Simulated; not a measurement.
TeO$_{2}$:
```
TeO2
1.0
    4.29518     0.00000     0.00000
    0.00000     4.94037     0.00000
    0.00000     0.00000     8.56497
Te O
4 8
Direct
  0.36278   0.02828   0.60159
  0.13722   0.97172   0.10159
  0.86278   0.47172   0.39841
  0.63722   0.52828   0.89841
  0.77801   0.14046   0.54006
  0.72199   0.85954   0.04006
  0.27801   0.35954   0.45994
  0.22199   0.64046   0.95994
  0.18055   0.77099   0.28528
  0.31945   0.22901   0.78528
  0.68055   0.72901   0.71472
  0.81945   0.27099   0.21472
```

Relaxed with PBEsol. Special points in fractions of this cell's reciprocal vectors: Γ (0.000, 0.000, 0.000); X (0.500, 0.000, 0.000); S (0.500, 0.500, 0.000); Y (0.000, 0.500, 0.000); Z (0.000, 0.000, 0.500); U (0.500, 0.000, 0.500); R (0.500, 0.500, 0.500); T (0.000, 0.500, 0.500).

### Question
List the band energies nearest the valence-band maximum at these points for PBEsol with spin–orbit coupling (plane waves, PAW).

### Answer
In eV from the valence-band maximum; about four levels below and three above (degenerate sets whole), none deeper than 8.9 eV; points with the same levels are listed once.

```csv
k,below,above
Γ,-0.44 -0.44 -0.06 -0.06,3.61 3.61 4.07 4.07
X,-0.22 -0.22 -0.21 -0.21,3.36 3.36 3.50 3.50
S,-0.41 -0.41 -0.41 -0.41,3.35 3.35 3.35 3.35
Y,-0.43 -0.43 -0.42 -0.42,3.50 3.50 3.88 3.88
Z,-0.19 -0.19 -0.17 -0.17,3.30 3.30 3.34 3.34
U,-0.32 -0.32 -0.32 -0.32,3.58 3.58 3.58 3.58
R,-0.51 -0.51 -0.50 -0.50 -0.50 -0.50,3.55 3.55 3.64 3.64
T,-0.54 -0.54 -0.54 -0.54,3.81 3.81 3.81 3.81
```

Space group P2_12_12_1. The workflow started from a Materials Project entry (that database holds measured and hypothetical structures alike); the Crystallography Open Database files this formula in space group No. 19, but the cells were not matched. Whether it is the stable phase at ambient conditions was not checked. Symmetry was held in the PBEsol relaxation; whether a distortion lowers the energy is not shown.

Potentials: the earlier of the program's two PAW sets. The files were generated under PBE; for other functionals the program regenerates the frozen cores, and for LDA and PBEsol the local potential too.
